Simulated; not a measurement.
# Li₂Cd: competing structures

Method: DFT PBE, scalar-relativistic, plane waves, PAW. Settings: cutoff 420 eV, Γ-centred meshes spaced at most about 0.3 Å⁻¹, and about 0.25 Å⁻¹ or finer for metals (2π included), Gaussian smearing. No spin polarisation.

The zero of energy is the elements' standard structures at the same level; no fitted shifts are applied.

All energies are static (0 K, no zero-point motion). Only the structures computed here compete, so a lower one can exist.

Invented guesses and database cells were relaxed alike, and ends that match in structure were merged. ΔE counts from the first row. Coordination counts all near atoms (those within 1.25 times the shortest distance at each site; a plus sign parts nearer from farther groups; a slash parts the counts of unlike sites). The ends were matched against large subsets of the Crystallography Open Database and the Materials Project, so a missing match doesn't prove that a structure is unreported.

| # | reached from | type and space group | atoms | Å³/atom | coordination | ΔE (meV/atom) | gap on mesh (eV) | in databases |
| --- | --- | --- | --- | --- | --- | --- | --- | --- |
| 1 | MoSi2 (C11b) type (I4/mmm) | MoSi2 (C11b), I4/mmm (No. 139) | 3 | 18.4 | Li 14, Cd 8+6 | 0 | 0.00 | no match |
| 2 | Cr2B type (I4/mcm) | I4/mcm (No. 140) | 6 | 20.7 | Li 5+6, Cd 10 | 61 | 0.00 | no match |
| 3 | PrMg2 type (Fd-3m) | cubic Laves (C15), Fd-3m (No. 227) | 6 | 18.0 | Li 6+6, Cd 16 | 106 | 0.00 | no match |
| 4 | a Materials Project cell | Fd-3m (No. 227) | 12 | 21.3 | Li 6, Cd 6 | 180 | 0.00 | Materials Project |
| 5 | random cell | F-43m (No. 216) | 3 | 22.3 | Li 8/4+6, Cd 4+6 | 246 | 0.00 | no match |

The lowest: Space group I4/mmm (No. 139), tetragonal, a = 3.400 Å, c = 9.571 Å. Around Li lie 4 Cd at 2.88 Å, 4 Li at 2.90 Å, 1 Li at 3.16 Å, 1 Cd at 3.20 Å and 4 Li at 3.40 Å; Cd has 8 Li at 2.88 Å, 2 Li at 3.20 Å and 4 Cd at 3.40 Å. Its energy over the elements is −0.20 eV/atom. It lies below the elements, which doesn't yet make it stable against other compounds or structures. It is an invented cell; the lowest one relaxed from a database has space group Fd-3m (No. 227) and lies 180 meV/atom higher.

```xyz
3
Lattice="-1.6999 1.6999 4.7853 1.6999 -1.6999 4.7853 1.6999 1.6999 -4.7853" Properties=species:S:1:pos:R:3 pbc="T T T"
Li    0.0000    0.0000    6.3677
Li    0.0000    0.0000    3.2030
Cd    0.0000    0.0000    0.0000
```

The second: Space group I4/mcm (No. 140), tetragonal, a = 6.509 Å, c = 5.874 Å. Around Li lie 4 Cd at 2.86 Å, 1 Li at 2.91 Å and 10 Li at 3.39–3.58 Å; Cd has 8 Li at 2.86 Å and 2 Cd at 2.94 Å. Counting all near atoms, the first has Li 14, Cd 8+6 and the second has Li 5+6, Cd 10. Cells relaxed within their symmetry can be saddle points. Some candidate types were left out of the draw beforehand, so a known form may be missing.
